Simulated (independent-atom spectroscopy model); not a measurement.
**Data sheet for MgCu₂O₃ from an independent-atom model**

Density 5.551 g/cm³ (from a cell in the Crystallography Open Database); formula mass 199 g/mol; mass fractions Mg 12.2 %, Cu 63.7 %, O 24.1 %.

**Electron mean free paths.** Computed with TPP-2M (inelastic) and free-atom Dirac partial waves (elastic, transport); the effective attenuation length for overlayers is L = λ(1 − 0.738 ω) with albedo ω = λ/(λ + λ_tr). The TPP-2M gap parameter is set to 0, which shortens the paths if the solid is an insulator. Both formulas are extrapolated above 2 keV.

TPP-2M valence count per formula unit: 42; free-electron plasmon energy 31.1 eV.

| energy (eV) | inelastic λ (nm) | elastic (nm) | transport (nm) | albedo | attenuation length (nm) |
| --- | --- | --- | --- | --- | --- |
| 100 | 0.531 | 0.334 | 0.599 | 0.470 | 0.347 |
| 300 | 0.853 | 0.538 | 1.45 | 0.370 | 0.620 |
| 700 | 1.50 | 0.885 | 3.92 | 0.277 | 1.19 |
| 1000 | 1.95 | 1.11 | 6.33 | 0.236 | 1.61 |
| 1090 | 2.08 | 1.17 | 7.16 | 0.226 | 1.74 |
| 1200 | 2.24 | 1.25 | 8.20 | 0.215 | 1.89 |
| 6200 | 8.43 | 3.97 | 101 | 0.077 | 7.95 |
| 10000 | 12.6 | 5.72 | 221 | 0.054 | 12.1 |

**Photoelectron survey.** Simulated survey. Each area is atoms × Dirac-Hartree-Slater cross section × dipole angular factor (unpolarised light) × TPP-2M mean free path, with flat transmission and tabulated elemental binding energies, so there are no chemical shifts. The TPP-2M gap parameter is set to 0, which shortens the paths if the solid is an insulator. Listed are full shells bound by more than 14 eV, with kinetic energy above 150 eV and area above 1 % of the strongest (a doublet is listed only if both partners pass the cuts on binding and kinetic energy, and then whole if its stronger partner passes 1 %); Auger lines and the 2s levels of N, O and F are left out, and shallow levels are bands in real solids.

Conditions: photon energy 1253.6 eV, 45° between source and analyser.

Peaks as binding energy (eV) (assignment, relative intensity): 49.3 (Mg 2p, 3.0), 75.1 (Cu 3p3/2, 22.9), 77.3 (Cu 3p1/2, 11.9), 88.6 (Mg 2s, 3.7), 122.5 (Cu 3s, 11.1), 532.0 (O 1s, 41.9), 932.7 (Cu 2p3/2, 100.0), 952.3 (Cu 2p1/2, 49.6), 1096.7 (Cu 2s, 17.6).

**Electron-excited X-ray lines.** Simulated for a thin foil from relativistic binary-encounter-Bethe cross sections with tabulated yields, Coster-Kronig feeding and branching; no absorption or detector response. Only a fixed set of main lines is modelled (Kα, Kβ; from Sc Lℓ, Lη, Lα, Lβ1-4,6,15, Lγ1-3; from Gd Mα and Mβ, which are rough), and Siegbahn partners within 80 eV are merged at their weighted mean. Lines under 0.5 % are left out.

Conditions: 120 keV beam, spectrum up to 10 keV.

```
energy (keV)  assignment  relative intensity
       0.525     O Kα1,2                78.1
       0.811       Cu Lℓ                 6.2
       0.831       Cu Lη                 1.5
       0.930    Cu Lα1,2               100.0
       0.949      Cu Lβ1                25.7
       1.023    Cu Lβ3,4                 5.0
       1.254    Mg Kα1,2                38.3
       8.041    Cu Kα1,2                86.6
       8.905    Cu Kβ1,3                11.6
```

**X-ray fluorescence.** Simulated primary fluorescence of a thick homogeneous sample (Sherman equation, xraylib cascade cross sections); no secondary enhancement or detector response. Only a fixed set of main lines is modelled (Kα, Kβ; from Sc Lℓ, Lη, Lα, Lβ1-4,6,15, Lγ1-3; from Gd Mα and Mβ, which are rough), and Siegbahn partners within 80 eV are merged at their weighted mean. Lines under 1 keV or 0.3 % are left out.

Conditions: 59.54 keV photons, incidence 60°, take-off 40° from the surface.

```
energy (keV)  assignment  relative intensity  depth (μm)
       8.041    Cu Kα1,2               100.0          28
       8.905    Cu Kβ1,3                17.7          37
```

The depth is the 1/e sampling depth of each line in this geometry.
